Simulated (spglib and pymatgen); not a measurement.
**FeSi in P2₁3**

```cif
data_Fe4Si4
_chemical_formula_sum 'Fe4 Si4'
_space_group_name_H-M_alt 'P213'
_space_group_IT_number 198
_space_group_name_Hall 'P 2ac 2ab 3'
_cell_length_a 4.40221
_cell_length_b 4.40221
_cell_length_c 4.40221
_cell_angle_alpha 90.000
_cell_angle_beta 90.000
_cell_angle_gamma 90.000
loop_
_atom_site_label
_atom_site_type_symbol
_atom_site_symmetry_multiplicity
_atom_site_Wyckoff_symbol
_atom_site_fract_x
_atom_site_fract_y
_atom_site_fract_z
_atom_site_occupancy
Fe1 Fe 4 a 0.13691 0.13691 0.13691 1
Si1 Si 4 a 0.84130 0.84130 0.84130 1
```

State what symmetry allows for the dielectric, piezoelectric and elastic tensors.


| Property | Result |
|---|---|
| Point group | 23 |
| Centre of inversion | no |
| Chiral (Sohncke) group | yes |
| Spontaneous polarisation | forbidden |
| Dielectric tensor | 1 independent; non-zero ε11, ε22, ε33 |
| Piezoelectric tensor | 1 independent; non-zero d14, d25, d36 |
| Elastic tensor | 3 independent; non-zero C11, C12, C13, C22, C23, C33, C44, C55, C66 |

(Cartesian frame: a along x, b in the xy plane; Voigt indices.)

Structure: Materials Project mp-871, relaxed with DFT. (spglib and pymatgen; tolerance 0.01 Å.)
